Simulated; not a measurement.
input.yaml

```yaml
crystal:
  lattice:
    - [4.4354005375, 0.0, 0.0]
    - [-2.2177002687, 3.8411695414, 0.0]
    - [0.0, 0.0, 3.4966002163]
  atoms:
    - { symbol: Be, position: [0.0, 0.0, 0.0] }
    - { symbol: Hg, position: [0.33333333, 0.66666667, 0.5] }
    - { symbol: Hg, position: [0.66666667, 0.33333333, 0.5] }
basis:
  ecutwfc: 420
kpoints:
  mp_grid: { grid: [12, 12, 12] }
hamiltonian:
  xc: pbe
scf:
  occupations: { method: gaussian, width: 0.1 }
output:
  forces: true
  stress: true
  eigenvalues: true
  write_density: true
  write_potential: true
  elf: true
  volumetric_format: npy
```

Command:
```bash
dft run input.yaml --threads 1 --pin off --max-ram 1331MiB --backend cpu --events-out ev --progress --plain --runs-dir out
```

Theory: DFT PBE, scalar-relativistic, plane waves, PAW.

Abridged output:

```
Pseudopotentials: kind: paw
Pseudopotential: Be, paw, valence charge 2, recommended cutoff 420 eV (normal)
Pseudopotential: Hg, paw, valence charge 20, recommended cutoff 420 eV (normal)
Functional definition: PBE
Crystal: 3 atoms, lattice volume = 59.572 Å³
Basis set: ecut = 420 eV, 1169 PW (Γ), exchange–correlation on 60×60×48 points (8 copies of the dense FFT grid, shifted against one another)
Bands: 26, of which v1, the nominal top of the filled ones, is band 21 counted from 1 (20 counted from 0)
Symmetry: 24 space group operations
Space group: P6/mmm (ITA 191), of the structure as read, at distance tolerance 3.9e-5 Å
k-points: 133 of 1728
Initial density: superposition of atomic densities (neutral atoms: chi_scale 0, normalization atom), corrected by the library's trained network
Initial wavefunctions: pseudopotential atomic-orbital guess
Functional: x = pbe(κ = 0.804, μ = 0.21951497), c = pbe(β = 0.06672455)
SCF iter   1: F=—  HF=-27716.838211 eV  |F-HF|=—  |Δ(HF+E_count)|=         —  Δρ=2.50e-3  dr2=6.30e-3  ethr=1.77e-3  ⟨swp⟩=5.7  Hψ=14076  notcnv=0
SCF iter   2: F=—  HF=-27716.839669 eV  |F-HF|=—  |Δ(HF+E_count)|=   1.46e-3  Δρ=1.35e-3  dr2=1.86e-3  ethr=1.50e-5  ⟨swp⟩=2.0  Hψ=5757  notcnv=0
SCF iter   3: F=—  HF=-27716.839510 eV  |F-HF|=—  |Δ(HF+E_count)|=   1.59e-4  Δρ=4.15e-4  dr2=2.19e-4  ethr=4.43e-6  ⟨swp⟩=2.0  Hψ=3668  notcnv=0
SCF iter   4: F=—  HF=-27716.839459 eV  |F-HF|=—  |Δ(HF+E_count)|=   5.15e-5  Δρ=1.03e-4  dr2=6.93e-6  ethr=5.22e-7  ⟨swp⟩=2.1  Hψ=4094  notcnv=0
SCF iter   5: F=—  HF=-27716.839457 eV  |F-HF|=—  |Δ(HF+E_count)|=   1.65e-6  Δρ=2.61e-5  dr2=7.34e-7  ethr=1.65e-8  ⟨swp⟩=2.5  Hψ=4659  notcnv=0
SCF iter   6: F=—  HF=-27716.839457 eV  |F-HF|=—  |Δ(HF+E_count)|=   1.22e-7  Δρ=9.20e-6  dr2=1.07e-7  ethr=2.38e-10  ⟨swp⟩=10.9  Hψ=22559  notcnv=0
SCF iter   7: F=-27716.839457 eV  HF=-27716.839457 eV  |F-HF|=1.30e-9  |Δ(HF+E_count)|=   2.92e-8  Δρ=2.73e-6  dr2=4.15e-9  ethr=2.38e-10  ⟨swp⟩=7.5  Hψ=18482  notcnv=0
SCF 1 converged in 7 iterations: F = -27716.839457 eV  dr2 = 4.15e-9
SCF converged after 7 iterations
Free energy (F): -27716.839457 eV
Harris-Foulkes:  -27716.839457 eV  (|F-HF|=1.30e-9)
Internal energy: -27716.835617 eV  (E = F + TS)
E sigma→0 (E₀):  -27716.837537 eV
Entropy (-TS):   -0.003840 eV (-1.280 meV/atom)
Fermi energy:    13.224939 eV
--- Per-component energies (eV) ---
  E_band       = -851.845336
  E_kinetic    = 1225.752597
  E_local      = -6174.042256  (includes V_loc(G=0)·N_el)
  E_nonlocal   = 146.564676
  E_hartree    = 2688.661487
  E_xc         = -460.642680
  E_vxc        = -545.754261  (∫ρ·V_xc dr)
  E_paw        = -19946.697051  (= ΣΔE_a)
  E_vpaw       = -881.694068  (= ΣTr[D̂ρ^β])
  E_aug_tail   = 0.001853  (compensation charges beyond the density's cutoff)
  E_ewald      = -5196.434241
  E_smearing   = -0.003840  (= −TS)
--- Forces (eV/Å), atoms counted from 1 ---
  atom   1  Be     0.00000000     0.00000000     0.00000000
  atom   2  Hg     0.00000000     0.00000000     0.00000000
  atom   3  Hg     0.00000000     0.00000000     0.00000000
--- Stress (GPa, compression-positive) ---
       17.281434       0.000000       0.000000
        0.000000      17.281434       0.000000
        0.000000       0.000000      -5.788683
  P = ⅓ Tr σ = 9.5914 GPa (95.914 kbar)
--- Band table (eV; the first three rows and the last of 133) ---
  k-point 0: bands = ["-102.3840", "-102.3598", "-50.9685", "-50.9685", "-50.7736", "-50.7489", "-50.7489", "-50.7306", "3.0704", "4.7990", "4.9825", "4.9825", "5.2794", "5.2794", "5.4413", "5.4413", "6.1601", "6.6179", "6.6179", "14.7038", "15.3642", "15.3642", "15.4909", "15.9691", "15.9691", "16.3751"]
  k-point 1: bands = ["-102.3840", "-102.3598", "-50.9685", "-50.9685", "-50.7740", "-50.7489", "-50.7489", "-50.7310", "3.1113", "4.8742", "4.9826", "4.9826", "5.2548", "5.2548", "5.4504", "5.4504", "6.2139", "6.6000", "6.6000", "14.3599", "15.3736", "15.4179", "15.4179", "16.0892", "16.0892", "16.4263"]
  k-point 2: bands = ["-102.3840", "-102.3598", "-50.9684", "-50.9684", "-50.7750", "-50.7488", "-50.7488", "-50.7319", "3.2173", "4.9815", "4.9815", "5.1108", "5.1901", "5.1901", "5.4761", "5.4761", "6.3640", "6.5506", "6.5506", "13.3099", "15.4030", "15.5716", "15.5716", "16.4342", "16.4342", "16.5868"]
  k-point 132: bands = ["-102.3718", "-102.3718", "-50.9894", "-50.8588", "-50.8588", "-50.7576", "-50.7576", "-50.7268", "3.6702", "4.3534", "4.4519", "4.4519", "5.3640", "5.3640", "6.7255", "6.7255", "6.7759", "7.7615", "10.0780", "10.0780", "10.9460", "12.7616", "12.7616", "12.8870", "19.8755", "19.8755"]
```

The run converged.

Spin–orbit coupling is left out, which can shift energies with elements as heavy as these.

Cost: the PBE single point behind this (3 atoms in its input) needed 28 s of wall time on one thread (processor not recorded). The program was a development build.
